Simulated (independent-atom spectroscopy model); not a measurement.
Computed as the mass-weighted sum of elemental attenuation coefficients from the Elam tables. Densities come from database cells, mostly DFT-relaxed, and some compounds are hypothetical. Photon energy 511 keV.

Question: Order these materials by narrow-beam half-value layer (mm), smallest first.
A. TaSiRe (14.96 g/cm³)
B. EuAl (5.466 g/cm³)
C. Hf₃V₂Ga₆ (9.462 g/cm³)
D. MnCoCu₄Sn₂S₈ (4.438 g/cm³)

Answer: A (3.54), C (6.96), B (11.9), D (18.1).
